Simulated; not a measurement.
This cell of CaO (rock salt) is off equilibrium:

```
CaO
1.0
    0.00000     2.44542     2.44542
    2.44542     0.00000     2.44542
    2.44542     2.44542     0.00000
Ca O
1 1
Direct
  0.00000   0.00000   0.00000
  0.50000   0.50000   0.50000
```

Method: PBEsol (plane waves to 420 eV, PAW, scalar-relativistic). k mesh 12×12×12 (Γ-centred), Fermi-Dirac smearing 0.05 eV. The energy includes the smearing's −TS. Compression counts positive. CaO was relaxed with its symmetry unable to fall. The relaxation of CaO began in Cmce and ended in this group.

### Question
Give the stress tensor in GPa and the pressure.

### Answer
```
   -7.5      0.0      0.0
    0.0     -7.5      0.0
    0.0      0.0     -7.5
```
The pressure, a third of the trace, is -7.5 GPa.

### Question
It is the relaxed cell scaled evenly to V/V₀ = 1.080, atoms relaxed where free. What is its energy relative to the relaxed cell?

### Answer
27.2 meV/atom.

(A scan under strain: stresses follow from slopes of the energy per volume, elastic moduli from its curvatures.)
